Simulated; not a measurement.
An input:

Input:
```yaml
crystal:
  lattice:
    - [3.9698775579, 0.0, 0.0]
    - [0.0, 3.9698775579, 0.0]
    - [0.0, 0.0, 3.9698775579]
  atoms:
    - { symbol: Ba, position: [0.0, 0.0, 0.0] }
    - { symbol: Ti, position: [0.5, 0.5, 0.5] }
    - { symbol: O, position: [0.0, 0.5, 0.5] }
    - { symbol: O, position: [0.5, 0.5, 0.0] }
    - { symbol: O, position: [0.5, 0.0, 0.5] }
kpoints:
  mp_grid: { grid: [7, 7, 7] }
basis: { xc_grid: 2 }
hamiltonian:
  xc: pbesol
  pseudopotentials: { kind: paw }
scf:
  occupations: { method: gaussian, width: 0.01 }
relax:
  f_tol: 0.002
  max_steps: 60
  cell: { stress_tol: 0.015 }
output: { eigenvalues: true }
```

Question: How many symmetry operations and irreducible k-points will the run report?

Answer: 48 operations, 20 of 343 k-points.

Question: With a cutoff of 420 eV, how many plane waves at Γ?

Answer: 1237.

It took roughly 5 core-seconds on shared server cores.

Space group Pm-3m (cubic perovskite). This is a known high-temperature phase of the composition, computed here at zero pressure and temperature. The cell was relaxed with PBEsol under the symmetry of its start; whether a distortion lowers the energy is not shown. The run is not spin-polarised. Scalar-relativistic: spin–orbit coupling is off unless named, which matters more the heavier the elements.

Potentials: the later of the program's two PAW sets.

The program is a plane-wave DFT code.
